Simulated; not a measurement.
Relaxed Al$_{2}$O$_{3}$ (space group Cmc2_1):

```
CELL_PARAMETERS angstrom
      4.81736    -2.73388     0.00000
      4.81736     2.73388     0.00000
      0.00000     0.00000     4.88919
ATOMIC_POSITIONS crystal
  Al 0.99357 0.67106 0.43107
  Al 0.00643 0.32894 0.93107
  Al 0.32894 0.00643 0.43107
  Al 0.67106 0.99357 0.93107
  O  0.78072 0.21928 0.99227
  O  0.21928 0.78072 0.49227
  O  0.89855 0.65930 0.08666
  O  0.10145 0.34070 0.58666
  O  0.34070 0.10145 0.08666
  O  0.65930 0.89855 0.58666
```

A phonon eigenvector at Γ is frozen into this cell: atom i moves by Q times the vector below, so Q is the largest atomic displacement, in Å. The cell is held.

```tsv
atom	x	y	z
Al1	0.286	-0.035	0.069
Al2	-0.286	0.035	0.069
Al3	0.286	0.035	-0.069
Al4	-0.286	-0.035	-0.069
O5	1.000	0.000	0.000
O6	-1.000	0.000	0.000
O7	-0.031	-0.034	-0.019
O8	0.031	0.034	-0.019
O9	-0.031	0.034	0.019
O10	0.031	-0.034	0.019
```

These are LDA (plane waves to 420 eV, PAW, scalar-relativistic) values and carry that method's errors. k mesh 7×7×7 (Γ-centred), Fermi-Dirac smearing 0.05 eV. The energy includes the smearing's −TS. Al2O3 was relaxed with its symmetry unable to fall. This structure of Al2O3 comes from the Materials Project and wasn't matched to a measured cell, so whether it has been observed is unchecked; the measured ambient cells at hand have space group No. 167. The zero of ΔE is the undisplaced structure.

```json
[
 {"Q (Å)": "-0.180", "ΔE (meV/cell)": "3048"},
 {"Q (Å)": "-0.150", "ΔE (meV/cell)": "withheld"},
 {"Q (Å)": "-0.120", "ΔE (meV/cell)": "1273"},
 {"Q (Å)": "-0.090", "ΔE (meV/cell)": "700"},
 {"Q (Å)": "-0.060", "ΔE (meV/cell)": "306"},
 {"Q (Å)": "-0.030", "ΔE (meV/cell)": "76"},
 {"Q (Å)": "0.000", "ΔE (meV/cell)": "0"},
 {"Q (Å)": "0.030", "ΔE (meV/cell)": "76"},
 {"Q (Å)": "0.060", "ΔE (meV/cell)": "306"},
 {"Q (Å)": "0.090", "ΔE (meV/cell)": "700"},
 {"Q (Å)": "0.120", "ΔE (meV/cell)": "1273"},
 {"Q (Å)": "0.150", "ΔE (meV/cell)": "withheld"},
 {"Q (Å)": "0.180", "ΔE (meV/cell)": "3048"}
]
```

Q: Fit an even polynomial form (powers 2, 4) to the given rows and predict ΔE at Q = 0.150.

A: Least squares on the 11 given rows: ΔE = (83870)·Q² + (315000)·Q⁴, in meV/cell with Q in Å; root-mean-square residual 0.1 meV/cell. At 0.150 the fit gives 2047 meV/cell; the calculation gives 2045 meV/cell, so the interpolation is off by 2 (+0.1 %). The quadratic term alone would give 1887 meV/cell.

(A displaced cell: forces are minus the slopes of the energy, force constants its curvatures, and phonons follow from these.)
